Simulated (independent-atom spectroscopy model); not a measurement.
**X-ray fluorescence of TaBe₁₂**

Material: TaBe₁₂, density 4.273 g/cm³ (from a DFT-relaxed cell). Calculated with the Sherman equation for a thick sample under monochromatic light: primary fluorescence only, ideal detector. Only a fixed set of main lines is modelled (Kα, Kβ; from Sc Lℓ, Lη, Lα, Lβ1-4,6,15, Lγ1-3; from Gd Mα and Mβ, which are rough), and Siegbahn partners within 80 eV are merged at their weighted mean. Lines under 1 keV or 0.3 % are left out.

Conditions: 22.163 keV photons, incidence 45°, take-off 45° from the surface.

```
energy (keV)  assignment  relative intensity  depth (μm)
       1.709    Ta Mα1,2                 2.9         2.0
       1.766       Ta Mβ                0.58         1.2
       7.173       Ta Lℓ                 3.6          10
       8.140    Ta Lα1,2               100.0          13
       8.428       Ta Lη                 1.8          14
       9.213      Ta Lβ4                15.5          16
       9.316      Ta Lβ6                 1.4          16
       9.343      Ta Lβ1                82.7          17
       9.488      Ta Lβ3                20.8          17
       9.651   Ta Lβ2,15                23.9          18
      10.895      Ta Lγ1                10.2          11
      11.251    Ta Lγ2,3                 5.0         9.2
```

The depth is the 1/e sampling depth of each line in this geometry.

No peak is listed for Be: its lines are not excited, lie outside the range or fall under the cut.
